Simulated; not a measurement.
SnTe in space group R3m (No. 160; Sn on 3a, Te on 3a) under volume change, plane-wave PAW PBE, shape and atoms relaxed at each volume.

```
V (Å³/atom)  E − E(relaxed) (meV/atom)  P (GPa)  gap on the k-mesh (eV)
-----------  -------------------------  -------  ----------------------
30.252                             ___      ___                     ___
31.250                            13.6     2.37                    0.11
32.247                             3.2     1.10                    0.18
33.244                             0.0     0.00                    0.26
34.242                             2.5    -0.82                    0.37
35.239                             9.2    -1.38                    0.47
36.236                             ___      ___                     ___
```

Problem. Fill in the missing entries.

Solution. 
- 36.236, E − E(relaxed) (meV/atom): 19.0
- 36.236, P (GPa): -1.75
- 36.236, gap on the k-mesh (eV): 0.56
- 30.252, E − E(relaxed) (meV/atom): 33.6
- 30.252, P (GPa): 4.12
- 30.252, gap on the k-mesh (eV): 0.19

The gap read on the 8×8×8 k-mesh does not fall steadily on compression: it is larger at 30.252 than at 31.250 Å³/atom. The band edges can lie between the mesh points, so the true gap can be smaller, and these values don't show that it rises too. The rhombohedral distortion shrinks on compression, and at 30.252 Å³/atom the cell has relaxed almost to rocksalt.

Problem. What does a third-order Birch–Murnaghan fit give for V₀, B₀ and B′?

Solution. V₀ = 33.25 Å³/atom, B₀ = 29.9 GPa, B′ = 8.3. The fit spans the range over which the distortion fades towards rocksalt, so these values describe the relaxing cell and not a structure of fixed shape.

The starting cell was built by filling the α-GeTe structure type with Sn and Te. SnTe is known to take this rhombohedral form at low temperature; the phase usual at ambient conditions is rocksalt (space group No. 225). The cell was relaxed with PBE under the symmetry of its start; whether a distortion lowers the energy is not shown. Spin–orbit coupling is left out wherever it is not named.

Potentials: the later of the program's two PAW sets.
